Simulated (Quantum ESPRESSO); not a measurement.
```
Be5MgN4
1.0
    2.92185     0.00000     0.00000
   -1.46093     2.53040     0.00000
    0.00000     0.00000    10.37915
Mg Be N
1 5 4
Direct
  0.33333   0.66667   0.07725
  0.66667   0.33333   0.89839
  0.66667   0.33333   0.58011
  0.33333   0.66667   0.43432
  0.00000   0.00000   0.29126
  0.00000   0.00000   0.75064
  0.00000   0.00000   0.96007
  0.00000   0.00000   0.49861
  0.33333   0.66667   0.27289
  0.66667   0.33333   0.73646
```
The cell was made here from a computed Materials Project entry: one of 6 Be replaced by Mg, cell and atoms relaxed (PBE without dispersion, pw.x of a modified build of Quantum ESPRESSO, symmetry kept). The parent is Be3N2 in P6₃/mmc; whether this form has been observed was not checked. The swapped cell is a model, not a known phase. Stability against distortions was not tested.

A lattice sum over point charges, one formal value an element (Be +2, N -3, Mg +2), with no Sternheimer factor, costs far less than a self-consistent run. Taken along the main axis of each site's self-consistent tensor, it gives:

```json
[
 {"site": "Mg (atom 1)", "V along that axis, point charges (a.u.)": "-0.092"},
 {"site": "Be1 (atom 2)", "V along that axis, point charges (a.u.)": "-0.012"},
 {"site": "Be2 (atom 3)", "V along that axis, point charges (a.u.)": "-0.103"},
 {"site": "Be3 (atom 4)", "V along that axis, point charges (a.u.)": "-0.046"},
 {"site": "Be4 (atom 5)", "V along that axis, point charges (a.u.)": "0.189"},
 {"site": "Be5 (atom 6)", "V along that axis, point charges (a.u.)": "0.180"},
 {"site": "N1 (atom 7)", "V along that axis, point charges (a.u.)": "-0.021"},
 {"site": "N2 (atom 8)", "V along that axis, point charges (a.u.)": "-0.069"},
 {"site": "N3 (atom 9)", "V along that axis, point charges (a.u.)": "0.032"},
 {"site": "N4 (atom 10)", "V along that axis, point charges (a.u.)": "0.082"}
]
```

Task: How do the values of a PBE PAW density (pw.x of Quantum ESPRESSO, JTH datasets) with the all-electron reconstruction of Petrilli and co-workers compare?

Result: 
```tsv
site	Vzz, PAW (a.u.)	PAW over point charges
Mg	-0.271	3.0
Be1	-0.022	1.9
Be2	-0.074	0.7
Be3	-0.038	0.8
Be4	0.124	0.7
Be5	0.136	0.8
N1	0.230	-11
N2	-0.150	2.2
N3	0.187	5.9
N4	0.143	1.7
```
Along that axis the sign differs on N1.  Cores are frozen. Against all-electron runs on small test molecules, this scheme's |Vzz| missed by under 1 % on N. Mg, Be had no test against all-electron runs.
